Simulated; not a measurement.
## GdGa3Cu: what a change of scf.max_iter does

Level of theory: PBE, collinear spin, scalar-relativistic; plane waves to 420 eV (PAW set soft_2), k-mesh 10×10×10. These are the settings of the reference run.

Cell:

```cif
data_structure
_symmetry_space_group_name_H-M 'P 1'
_symmetry_Int_Tables_number 1
_cell_length_a 6.0589
_cell_length_b 6.0589
_cell_length_c 6.0589
_cell_angle_alpha 139.774
_cell_angle_beta 139.774
_cell_angle_gamma 58.197
_cell_volume 91.93
loop_
_atom_site_label
_atom_site_type_symbol
_atom_site_fract_x
_atom_site_fract_y
_atom_site_fract_z
_atom_site_occupancy
Gd1 Gd 0.12749 0.12749 0.00000 1
Ga1 Ga 0.87641 0.37641 0.50000 1
Ga2 Ga 0.37641 0.87641 0.50000 1
Ga3 Ga 0.72057 0.72057 0.00000 1
Cu1 Cu 0.49776 0.49776 0.00000 1
```

The reference run of this cell is solved again as a single point with these keys changed:

| key | reference run | changed run |
| --- | --- | --- |
| scf.max_iter | not typed | 1 |

Task: How far do the results move?

Result: It doesn't converge (1 iterations).

Of two timed runs behind this (inputs of 5 atoms; 1 unconverged or failed), the shorter lasted 5.2 s of wall time and the longer 72 s, on 8 threads of Arm Neoverse V2. The hosts were shared, and the program was a development build.
